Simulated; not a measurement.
**Question.** Each is relaxed and computed with r²SCAN (plane waves, PAW). Which is the only one with a gap?
(A) Ta5Ge3, I4/mcm (Ta on 16l, Ta on 4c, Ge on 8h, Ge on 4a)
(B) NaBrF4, I4/mcm (Na on 4a, Br on 4d, F on 16l)
(C) SiB2Mo5, I4/mcm (Si on 4a, B on 8h, Mo on 4c, Mo on 16l)
(D) MnGe2, I4/mcm (Mn on 4a, Ge on 8h)

**Answer.** B, NaBrF4, I4/mcm (Na on 4a, Br on 4d, F on 16l). NaBrF4: gap 3.55 eV (direct); MnGe2: metal; Ta5Ge3: metal; SiB2Mo5: metal. Spin orders computed, not proven ground states: MnGe2, I4/mcm (Mn on 4a, Ge on 8h) ferromagnetic. Standing as an ambient phase not checked: NaBrF4, I4/mcm (Na on 4a, Br on 4d, F on 16l); MnGe2, I4/mcm (Mn on 4a, Ge on 8h); Ta5Ge3, I4/mcm (Ta on 16l, Ta on 4c, Ge on 8h, Ge on 4a); SiB2Mo5, I4/mcm (Si on 4a, B on 8h, Mo on 4c, Mo on 16l). All cells were relaxed under the symmetry of their starts (and spin orders); stability against distortions was not tested throughout. Rows with no word on spin ran without spin polarisation. Scalar-relativistic: spin–orbit coupling is off unless named, which matters more the heavier the elements.

Potentials: the later of the program's two PAW sets.
